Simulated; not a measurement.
An elastic tensor (GPa, Voigt order, standard axes) from plane-wave PAW PBEsol:

```
 138  71.1  37.6   0.0   0.0   0.0
71.1   138  37.6   0.0   0.0   0.0
37.6  37.6   147   0.0   0.0   0.0
 0.0   0.0   0.0  31.1   0.0   0.0
 0.0   0.0   0.0   0.0  31.1   0.0
 0.0   0.0   0.0   0.0   0.0  52.2
```

Pick the material that matches.
(A) VBiO4, I4_1/amd (V on 4b, Bi on 4a, O on 16h)
(B) YOF, P4/nmm (Y on 2c, O on 2b, F on 2a)
(C) BaO2, MoSi2 or CaC2 type
(D) NaTaO3, P4/mbm (Na on 2c, Ta on 2a, O on 4g, O on 2b)

C, BaO2, MoSi2 or CaC2 type

Space group I4/mmm (MoSi2 or CaC2 type). The workflow started from a Materials Project entry (that database holds measured and hypothetical structures alike); the Crystallography Open Database files this formula in space group No. 139, but the cells were not matched. Whether it is the stable phase at ambient conditions was not checked. The PBEsol relaxation kept the symmetry of its start; its stability against distortions is not shown here. Spin–orbit coupling is left out wherever it is not named.

Potentials: the later of the program's two PAW sets.
